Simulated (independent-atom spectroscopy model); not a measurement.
**Simulated characterisation of Cu₃Sn**

Density 9.138 g/cm³ (from a cell in the Crystallography Open Database); formula mass 309 g/mol; mass fractions Cu 61.6 %, Sn 38.4 %.

**Neutron scattering length density.** Computed from tabulated neutron scattering lengths and cross sections; absorption goes as the wavelength, and magnetic scattering is left out.

Wavelength 6 Å.

```
Scattering length density                                : 5.23 × 10⁻⁶ Å⁻²
Critical q                                               : 0.0162 Å⁻¹
Absorption coefficient                                   : 0.710 cm⁻¹
Incoherent coefficient                                   : 0.0297 cm⁻¹
N × coherent cross section (no crystal structure)        : 0.486 cm⁻¹
1/e length, absorption and incoherent                    : 13.5 mm
X-ray scattering length density at Cu Kα (rₑNΣf₁, Henke) : 65.8 × 10⁻⁶ Å⁻²
```

**Ion backscattering.** Calculated for a thin film: kinematic factor at the mean atomic weight, Rutherford cross section in the laboratory frame with L'Ecuyer screening, area = atoms × cross section. Energy loss, isotope splitting and nuclear resonances are left out, resolution is ideal, and atoms about as light as the ion give no peak.

Conditions: 2 MeV ⁴He ions, scattering angle 160°.

```
energy (keV)  assignment  relative intensity  kinematic factor  cross section (b/sr)
        1566          Cu               100.0            0.7830                  1.14
        1755          Sn                99.1            0.8773                  3.40
```
